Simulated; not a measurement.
Method: PBEsol, scalar-relativistic; no spin polarisation; PAW, 600 eV, 8×8×8 k-mesh, Gaussian smearing of 0.05 eV. The datasets are the program's generated set soft_2.

A crystal of composition XSb, relaxed at this level of theory, gives this pattern between 10° and 80°.

Cu Kα1 powder pattern (kinematic, no thermal factors).
| 2θ (°) | relative intensity |
| --- | --- |
| 21.11 | 4 |
| 22.46 | 44 |
| 31.01 | 100 |
| 39.43 | 34 |
| 42.97 | 9 |
| 45.14 | 4 |
| 45.85 | 7 |
| 49.02 | 12 |
| 50.99 | 26 |
| 59.73 | 21 |
| 62.03 | 6 |
| 64.64 | 5 |
| 66.30 | 24 |
| 71.31 | 10 |
| 71.50 | 6 |
| 75.51 | 1 |
| 78.42 | 6 |

**Question.** Which lattice and cell does the pattern come from?

**Answer.** Hexagonal, space group P-6m2 (No. 187), a = 4.567 Å, b = 4.567 Å, c = 4.206 Å, α = 90.00°, β = 90.00°, γ = 120.00°. The line positions fix the lattice at most, not the space group, and lines under 1 % of the strongest aren't listed; this is the group of the computed cell.

A compound XSb has these computed properties.

```
Band gap                                              : zero (semimetal)
Density of states at the Fermi level                  : about 0.002 states/(eV·atom) (so small a value isn't resolved on this mesh)
f electrons (orthogonalised atomic orbitals)          : X 0.41
Formation energy from the elements (0 K, uncorrected) : -0.99 eV/atom
Bulk modulus (Birch–Murnaghan)                        : 48 GPa
```

Sites: X on 1a, Sb on 1f.

**Question.** Which element is X?
A. Th
B. Ac
C. Ra
D. Fr

**Answer.** B. X is Ac, so the compound is AcSb.

The start was a prototype's sites filled with these elements, not a measured cell.

These numbers lack spin–orbit coupling.

Wall-clock times with 2 atoms in the input, where recorded: PBEsol fixed-volume relaxation (4 runs), 13 to 16 s each; PBEsol single point, 28 s. They ran on 4 threads of Arm Neoverse V1. Launch command: `dft run input.yaml --threads 4 --pin off --max-ram 4096MiB --backend cpu --events-out ev --progress --plain --runs-dir out`. The times give a sense of scale, and aren't a controlled comparison. The hosts were shared, and the program was a development build.
